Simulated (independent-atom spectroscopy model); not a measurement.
X-ray reflectivity of GaP / Si

Calculated: specular X-ray reflectivity by Parratt recursion with Névot-Croce roughness and Henke factors; no beam divergence or background; θ is the grazing angle of incidence, not 2θ. Photon energy 8047.8 eV; layers from the top.

```
layer  density (g/cm³)  thickness (nm)  roughness of its top (nm)
  GaP             3.57            2.25                       0.45
   Si             2.33       substrate                       0.36
```

(θ (°), log₁₀ R): (0.100, -0.01), (0.150, -0.02), (0.200, -0.04), (0.250, -0.80), (0.300, -1.31), (0.350, -1.64), (0.400, -1.89), (0.450, -2.09), (0.500, -2.27), (0.550, -2.43), (0.600, -2.57), (0.650, -2.70), (0.700, -2.82), (0.750, -2.93), (0.800, -3.05), (0.850, -3.16), (0.900, -3.26), (0.950, -3.37), (1.000, -3.47), (1.050, -3.58), (1.100, -3.68), (1.150, -3.79), (1.200, -3.90), (1.250, -4.01), (1.300, -4.12), (1.350, -4.24), (1.400, -4.35), (1.450, -4.47), (1.500, -4.60), (1.550, -4.72), (1.600, -4.85), (1.650, -4.98), (1.700, -5.12), (1.750, -5.25), (1.800, -5.38), (1.850, -5.51), (1.900, -5.63), (1.950, -5.74), (2.000, -5.83), (2.050, -5.90)

The reflectivity stays below one half from 0.25° on. Away from its ends the grid shows no minima deeper than 0.02 in log₁₀ R, and log₁₀ R is -5.9 at 2.05°.
